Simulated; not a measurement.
BeMo₂ (cubic Laves (MgCu2 type), space group No. 227) at seven volumes, PBEsol in a plane-wave PAW code, scaled uniformly. One row is withheld.

| V (Å³/atom) | P (GPa) |
|---|---|
| 13.968 | 19.83 |
| 14.428 | 12.20 |
| 14.889 | 5.65 |
| 15.349 | 0.00 |
| 15.810 | ? |
| 16.270 | -9.12 |
| 16.731 | -12.78 |

### Question
Fit the shown pressures and predict the withheld one.

### Answer
Third-order Birch–Murnaghan: P = (3/2)B₀(x^(7/2) − x^(5/2))[1 + (3/4)(B′ − 4)(x − 1)] with x = (V₀/V)^(2/3). Least squares on the six rows gives V₀ = 15.348 Å³/atom, B₀ = 175.2 GPa, B′ = 3.88. At V = 15.810, x = 0.9804 and P = -4.91 GPa. The run itself gave -4.89 GPa.

Space group Fd-3m (cubic Laves (MgCu2 type)). A made-up cell: these elements were put on the sites of a structure type; neither database checked (COD, Materials Project) lists it. Its standing as an ambient phase is unchecked. The PBEsol relaxation kept the symmetry of its start; phonons show weakly imaginary modes. The run is not spin-polarised.

Potentials: the earlier of the program's two PAW sets. The files were generated under PBE; for other functionals the program regenerates the frozen cores, and for LDA and PBEsol the local potential too.
